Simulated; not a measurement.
LiZnPS4:
```
CELL_PARAMETERS angstrom
     -2.89764     2.89764     4.50937
      2.89764    -2.89764     4.50937
      2.89764     2.89764    -4.50937
ATOMIC_POSITIONS crystal
  Li 0.50000 0.50000 0.00000
  Zn 0.00000 0.00000 0.00000
  P  0.25000 0.75000 0.50000
  S  0.92572 0.85467 0.51219
  S  0.14533 0.65752 0.07104
  S  0.34248 0.41353 0.48781
  S  0.58647 0.07428 0.92896
```

Relaxed with HSE06. Special points in fractions of this cell's reciprocal vectors: Γ (0.000, 0.000, 0.000); X (0.000, 0.000, 0.500); P (0.250, 0.250, 0.250); N (0.000, 0.500, 0.000); M (0.500, 0.500, -0.500); S (0.353, 0.647, -0.353); S0 (-0.353, 0.353, 0.353); R (-0.206, 0.206, 0.500); G (0.500, 0.500, -0.206).

Problem. List the band energies nearest the valence-band maximum at these points for plane-wave PAW HSE06.

Solution. In eV from the valence-band maximum; about four levels below and three above (degenerate sets whole), none deeper than 8.9 eV; points with the same levels are listed once.

```csv
k,below,above
Γ,-1.33 -1.33 -0.76 -0.76 -0.45,4.40 4.61 5.55
X,-1.37 -0.82 -0.67 0.00,4.35 4.91 5.02
P,-1.61 -1.61 -0.83 -0.55 -0.22,4.28 4.92 5.08
N,-1.46 -1.17 -0.50 -0.33,4.63 5.22 5.47
M,-1.81 -1.81 -0.88 -0.47 -0.47,3.91 4.92 4.92
S,-1.14 -1.04 -0.69 -0.23,4.10 5.00 5.10
R,-1.13 -0.96 -0.54 -0.22,4.26 4.97 5.51
```

Space group I-4. The workflow started from a Materials Project entry (that database holds measured and hypothetical structures alike); the Crystallography Open Database files this formula in space group No. 82, but the cells were not matched. Whether it is the stable phase at ambient conditions was not checked. The HSE06 relaxation kept the symmetry of its start; its stability against distortions is not shown here. The hybrid was solved on a coarse mesh, the path and, where they were found, the r²SCAN edge points; its band edges are the extreme levels among these.

Potentials: the later of the program's two PAW sets.
